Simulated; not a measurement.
Data sheet: Li (DFT)

Li:
```yaml
crystal:
  lattice:
    - [1.52802, 0.88220, 7.49974]
    - [-1.52802, 0.88220, 7.49974]
    - [0.00000, -1.76441, 7.49974]
  atoms:
    - { symbol: Li, position: [0.77775, 0.77775, 0.77775] }
    - { symbol: Li, position: [0.22225, 0.22225, 0.22225] }
    - { symbol: Li, position: [0.00000, 0.00000, 0.00000] }
```

Space group R-3m (No. 166), 9R (Sm type); conventional cell a = b = 3.056 Å, c = 22.499 Å, α = β = 90.00°, γ = 120.00°.

Method: the unnamed program at the PBEsol level (PAW). Geometry: relaxed at this level of theory. Other levels are named where they apply.

### Cell and energy

```json
{
  "volume_per_atom": "20.22 Å³",
  "density": "0.57 g/cm³"
}
```

### Electronic structure

```json
{
  "electronic_character": "metallic (no gap)",
  "Density of states at the Fermi level": "0.52 states/eV per atom (mean over ±0.08 eV)"
}
```

### Mechanics

```json
{
  "Bulk modulus (Birch–Murnaghan fit)": "13.6 GPa",
  "Pressure derivative B′": "3.3",
  "Elastic constants (relaxed ions, GPa)": "C11 = 21.6, C12 = 12.6, C13 = 6.5, C14 = 1.4, C33 = 28.2, C44 = 4.9",
  "mechanical_stability": "stable (all eigenvalues of C positive)",
  "hill_bulk_and_shear_moduli": "13.6 and 5.4 GPa",
  "Young's modulus": "14.2 GPa",
  "Poisson's ratio": "0.33",
  "debye_temperature_from_the_elastic_constants": "376 K"
}
```

### Phonons

```json
{
 "highest_zone_centre_frequency": "282 cm^-1",
 "zone_centre_stability": "no imaginary mode at Γ"
}
```

The first step of the workflow began from a Materials Project structure, measured or hypothetical; the Crystallography Open Database files this formula in space group No. 166, but the cells were not matched. It is not the phase usual at ambient conditions (space group No. 229). Symmetry was held in the PBEsol relaxation. As this level gives no gap, shear constants depend on the k-mesh and smearing (Fermi–Dirac, 0.1 eV here). As this level gives no gap, phonon frequencies hold no LO–TO term and depend on the k-mesh and smearing (Fermi–Dirac, 0.1 eV here). Axis ratios of metals converge slowly with the k-mesh, so a and c are less sure than the volume.

Potentials: the earlier of the program's two PAW sets. The files were generated under PBE; for other functionals the program regenerates the frozen cores, and for LDA and PBEsol the local potential too.
